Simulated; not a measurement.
La2O3 (La2O3 or Ni2Al3 type, P-3m1) under volume change, DFT-PBE with PAW potentials, shape and atoms relaxed at each volume.

| V (Å³/atom) | E − E(relaxed) (meV/atom) | P (GPa) | gap on the k-mesh (eV) |
|---|---|---|---|
| 15.143 | 53.0 | 12.18 | 3.93 |
| 15.642 | 22.5 | 7.55 | 3.91 |
| 16.141 | 5.4 | 3.54 | 3.88 |
| 16.640 | 0.0 | 0.01 | 3.86 |
| 17.139 | 4.8 | -3.05 | 3.84 |
| 17.639 | 18.5 | -5.66 | 3.80 |
| 18.138 | 39.7 | -7.93 | 3.73 |

Task: What does a third-order Birch–Murnaghan fit give for V₀, B₀ and B′?

Result: V₀ = 16.64 Å³/atom, B₀ = 108 GPa, B′ = 3.7.

Task: What is the mean slope of the gap against ln V over the whole volume range, and is it even?

Result: dE_g/d ln V ≈ -1.1 eV on average (for the gap sampled on this mesh). It isn't even: the gap changes more steeply on expansion than on compression.

Symmetry was held in the PBE relaxation; phonons on a q-mesh show no instability. Spin–orbit coupling is left out wherever it is not named.

Potentials: the later of the program's two PAW sets.
